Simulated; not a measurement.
# Is this GeSe₅ stable against decomposition?

The calculation used an electronic-structure code, DFT PBE, scalar-relativistic, plane waves, PAW. All cells share a 420 eV cutoff and Γ-centred k meshes spaced about 0.3 Å⁻¹ or finer (0.25 for metals, 2π included). No spin polarisation.

Formation energies are uncorrected and refer to the elements' standard structures at the same level.

These are static total energies at zero pressure. Weakly bound directions are ill-defined at this level, which has no dispersion term (Ge4Se9 Pca2_1). The reference form of Se is held partly by dispersion forces, which this level lacks.

The competitors are the elements and 3 reference phases of this chemical system (from databases or known types: Ge4Se9, GeSe, GeSe2), relaxed at the same level; other known phases may be missing.

The candidate was reached from: random cell.

```yaml
crystal:
  lattice:
    - [3.56773, 2.05983, 3.44502]
    - [-3.56773, 2.05983, 3.44502]
    - [0.00000, -4.11965, 3.44502]
  atoms:
    - { symbol: Ge, position: [0.50000, 0.50000, 0.50000] }
    - { symbol: Se, position: [0.50000, 0.00000, 0.50000] }
    - { symbol: Se, position: [0.50000, 0.50000, 0.00000] }
    - { symbol: Se, position: [0.00000, 0.50000, 0.50000] }
    - { symbol: Se, position: [0.17798, 0.17798, 0.17798] }
    - { symbol: Se, position: [0.82202, 0.82202, 0.82202] }
```

The lowest competing mixture at this composition:

```csv
phase,space group,source,share of atoms,ΔE_f (eV/atom)
Se,-,element,0.4583,0.000
Ge4Se9,Pca2_1 (No. 29),Materials Project,0.5417,-0.255
```

Question: What are the hull's energy here, the candidate's formation energy and its margin?

Answer: The hull lies at -0.138 eV/atom, the weighted sum of the last column. The candidate has 0.125 eV/atom, which is 0.26 eV/atom above it. The candidate matches no cell in the subsets of the Crystallography Open Database and the Materials Project at hand. A phase this far over the hull is unlikely to be made. It holds Se–Se nets (shortest 2.61 Å).
